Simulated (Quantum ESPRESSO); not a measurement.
## Quadrupole interaction in K$_{2}$BrCl

```xyz
4
Lattice="2.2806 1.3167 7.4664 -2.2806 1.3167 7.4664 0.0000 -2.6335 7.4664" Properties=species:S:1:pos:R:3 pbc="T T T"
K      0.0000     0.0000    16.7140
K      0.0000     0.0000     5.6853
Br     0.0000     0.0000    11.1996
Cl     0.0000     0.0000     0.0000
```
The geometry is a computed Materials Project entry, not a measured one. It is K2BrCl in R-3m; whether this form has been observed was not checked. Stability against distortions was not tested.

Principal values are ordered |Vxx| ≤ |Vyy| ≤ |Vzz|, η = (Vxx − Vyy)/Vzz, and C_Q = eQVzz/h is given by its size. Cores are frozen. Against all-electron runs on small test molecules, this scheme's |Vzz| missed by −5 % on Br, −3 to −9 % on Cl.

Quadrupole moments taken as inputs (sizes, barn, from the tables of PySCF and pymatgen): ³⁹K 0.0585, ⁷⁹Br 0.313, ³⁵Cl 0.0817.

**Question.** What do the calculations give at each independent site (field gradients by a PBE PAW density (pw.x of a modified build of Quantum ESPRESSO, JTH datasets) with the all-electron reconstruction of Petrilli and co-workers, 25 Ha, k-mesh 6×6×6 through Γ)?

**Answer.** 
```json
[
 {"site": "K (atoms 1, 2)", "site symmetry": "3m", "Vzz (10²¹ V/m²)": "under 0.2", "η_Q": "–", "∣C_Q∣ (MHz)": "under 0.27 (³⁹K)"},
 {"site": "Br (atom 3)", "site symmetry": "-3m", "Vzz (10²¹ V/m²)": "1.20", "η_Q": "0.00", "∣C_Q∣ (MHz)": "9.07 (⁷⁹Br)"},
 {"site": "Cl (atom 4)", "site symmetry": "-3m", "Vzz (10²¹ V/m²)": "-0.47", "η_Q": "0.00", "∣C_Q∣ (MHz)": "0.94 (³⁵Cl)"}
]
```
